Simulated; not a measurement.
# ScAgSbCl: competing structures

The calculation used DFT PBE, scalar-relativistic, plane waves, PAW. All cells share a 420 eV cutoff and Γ-centred k meshes spaced at most about 0.3 Å⁻¹ (about 0.25 or finer for metals, 2π included). No spin polarisation.

Energies over the elements count from the elements' standard structures at the same level (Cl₂ as a molecule), with no fitted energy shifts.

All energies are static (0 K, no zero-point motion). The comparison covers the computed candidates alone. Weakly bound directions are ill-defined at this level, which has no dispersion term (R-3m, P3m1), and this can change margins and order among such cells. Spin–orbit coupling, which can matter for Sb, is left out. Kohn–Sham gaps at this level usually fall short of measured ones. The missing spin–orbit coupling can work the other way here.

Invented guesses were relaxed alike, and ends that match in structure were merged. ΔE counts from the first row. Coordination counts Ag, Sb or Sc atoms around Cl (for each partner element, those within 1.25 times its shortest distance or 1.15 times the sum of covalent radii, where it is the nearest in units of that sum or under 1.3; a plus sign parts groups by distance over the sum of covalent radii).

| # | reached from | type and space group | atoms | Å³/atom | coordination | ΔE (meV/atom) | gap on mesh (eV) |
| --- | --- | --- | --- | --- | --- | --- | --- |
| 1 | YZnPO type (R-3m) | R-3m (No. 166) | 8 | 26.4 | Cl 3 | 0 | 0.67 |
| 2 | DyAsRuO type (Pmmn), changed on relaxing | P4/nmm (No. 129) | 8 | 21.3 | Cl 4 | 39 | 0.00 |
| 3 | random cell | P4mm (No. 99) | 4 | 24.1 | Cl 1+5 | 126 | 0.00 |
| 4 | random cell | P3m1 (No. 156) | 4 | 28.2 | Cl 3 | 142 | 0.35 |
| 5 | EuMnPF type (P4/nmm) | P4/nmm (No. 129) | 8 | 21.9 | Cl 4 | 160 | 0.00 |
| 6 | random cell | Pmmm (No. 47) | 4 | 22.7 | Cl 2+2 | 191 | 0.00 |

The lowest: Space group R-3m (No. 166), trigonal, a = 4.238 Å, c = 40.724 Å. Around Sc lie 3 Cl at 2.80 Å and 3 Sb at 2.89 Å; around Ag lie 4 Sb at 2.81–2.92 Å and 3 Ag at 2.90 Å; Sb is surrounded by 4 Ag at 2.81–2.92 Å and 3 Sc at 2.89 Å; Cl has 3 Sc at 2.80 Å. Its energy over the elements is −0.872 eV/atom. Whether it is stable depends on the other phases of the system, which aren't compared here. An observed structure of this formula, if there is one, may be missing.

```
Sc Ag Sb Cl
1.0
     2.11907    1.22344   13.57471
    -2.11907    1.22344   13.57471
     0.00000   -2.44689   13.57471
Sc Ag Sb Cl
2 2 2 2
Direct
  0.40942 0.40942 0.40942
  0.59058 0.59058 0.59058
  0.18571 0.18571 0.18571
  0.81429 0.81429 0.81429
  0.88607 0.88607 0.88607
  0.11393 0.11393 0.11393
  0.29074 0.29074 0.29074
  0.70926 0.70926 0.70926
```

The second: Space group P4/nmm (No. 129), tetragonal, a = 4.205 Å, c = 9.615 Å. Around Sc lie 4 Cl at 2.77 Å and 4 Sb at 3.14 Å; around Ag lie 4 Sb at 2.90 Å and 4 Ag at 2.97 Å; Sb is surrounded by 4 Ag at 2.90 Å, 4 Sc at 3.14 Å and 4 Cl at 3.51 Å; around Cl lie 4 Sc at 2.77 Å, 4 Cl at 2.97 Å and 4 Sb at 3.51 Å. Counting Ag, Sb or Sc atoms around Cl, the first has Cl 3 and the second has Cl 4. Cells relaxed within their symmetry can be saddle points.

```
CELL_PARAMETERS angstrom
4.20502 0.00000 0.00000
0.00000 4.20502 0.00000
0.00000 0.00000 9.61479
ATOMIC_POSITIONS crystal
Sc 0.50000 0.00000 0.18798
Sc 0.00000 0.50000 0.81202
Ag 0.50000 0.50000 0.50000
Ag 0.00000 0.00000 0.50000
Sb 0.50000 0.00000 0.70719
Sb 0.00000 0.50000 0.29281
Cl 0.50000 0.50000 0.00000
Cl 0.00000 0.00000 0.00000
```

Some candidate types were left out of the draw beforehand, so a known form may be missing.
